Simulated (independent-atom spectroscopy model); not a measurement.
**X-ray reflectivity of NiO / GaN**

Model calculation of the specular X-ray reflectivity by Parratt recursion with Névot-Croce roughness and Henke factors; no beam divergence or background; θ is the grazing angle of incidence, not 2θ. Photon energy 8047.8 eV; layers from the top.

| layer | density (g/cm³) | thickness (nm) | roughness of its top (nm) |
| --- | --- | --- | --- |
| NiO | 6.15 | 7.95 | 0.74 |
| GaN | 6.15 | substrate | 0.69 |

(θ (°), log₁₀ R): (0.100, 0.00), (0.150, -0.01), (0.200, -0.01), (0.250, -0.02), (0.300, -0.03), (0.350, -0.47), (0.400, -1.06), (0.450, -1.43), (0.500, -1.72), (0.550, -1.98), (0.600, -2.19), (0.650, -2.39), (0.700, -2.56), (0.750, -2.73), (0.800, -2.89), (0.850, -3.04), (0.900, -3.19), (0.950, -3.34), (1.000, -3.49), (1.050, -3.63), (1.100, -3.77), (1.150, -3.91), (1.200, -4.04), (1.250, -4.16), (1.300, -4.29), (1.350, -4.42), (1.400, -4.55), (1.450, -4.69), (1.500, -4.82), (1.550, -4.96), (1.600, -5.10), (1.650, -5.23), (1.700, -5.36), (1.750, -5.49), (1.800, -5.62), (1.850, -5.75), (1.900, -5.89), (1.950, -6.03), (2.000, -6.17), (2.050, -6.32)

The reflectivity stays below one half from 0.35° on. Away from its ends the grid shows no minima deeper than 0.02 in log₁₀ R, and log₁₀ R is -6.3 at 2.05°.
